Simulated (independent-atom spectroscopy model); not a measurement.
**Rb₂MnAgF₆: photoelectron survey**

Material: Rb₂MnAgF₆, density 4.404 g/cm³ (from a DFT-relaxed cell). Peak areas are calculated for a homogeneous solid (computed cross sections, dipole angular factors, TPP-2M paths, tabulated binding energies of the elements, no chemical shifts). The TPP-2M gap parameter is set to 0, which shortens the paths if the solid is an insulator. Listed are full shells bound by more than 14 eV, with kinetic energy above 150 eV and area above 1 % of the strongest (a doublet is listed only if both partners pass the cuts on binding and kinetic energy, and then whole if its stronger partner passes 1 %); Auger lines and the 2s levels of N, O and F are left out, and shallow levels are bands in real solids.

Conditions: photon energy 1486.7 eV, 54.7° between source and analyser.

| binding energy (eV) | assignment | relative intensity |
| --- | --- | --- |
| 15.3 | Rb 4p3/2 | 4.9 |
| 16.3 | Rb 4p1/2 | 2.6 |
| 30.5 | Rb 4s | 3.0 |
| 47.2 | Mn 3p | 8.3 |
| 58.3 | Ag 4p3/2 | 8.0 |
| 63.7 | Ag 4p1/2 | 4.1 |
| 82.3 | Mn 3s | 3.9 |
| 97.0 | Ag 4s | 3.7 |
| 112.0 | Rb 3d5/2 | 28.2 |
| 113.0 | Rb 3d3/2 | 19.4 |
| 239.1 | Rb 3p3/2 | 42.4 |
| 248.7 | Rb 3p1/2 | 21.8 |
| 326.7 | Rb 3s | 17.9 |
| 368.3 | Ag 3d5/2 | 50.9 |
| 374.0 | Ag 3d3/2 | 35.0 |
| 573.0 | Ag 3p3/2 | 33.9 |
| 603.8 | Ag 3p1/2 | 16.5 |
| 638.7 | Mn 2p3/2 | 35.0 |
| 649.9 | Mn 2p1/2 | 17.9 |
| 685.4 | F 1s | 100.0 |
| 719.0 | Ag 3s | 11.0 |
| 769.1 | Mn 2s | 14.8 |

Task: How do the shares of the listed intensity compare with the atomic fractions?

Result: Ag: 33.8 % of the intensity, 10.0 % of the atoms; Rb: 29.0 % of the intensity, 20.0 % of the atoms; F: 20.7 % of the intensity, 60.0 % of the atoms; Mn: 16.5 % of the intensity, 10.0 % of the atoms. Subshell cross sections and mean free paths differ from peak to peak.
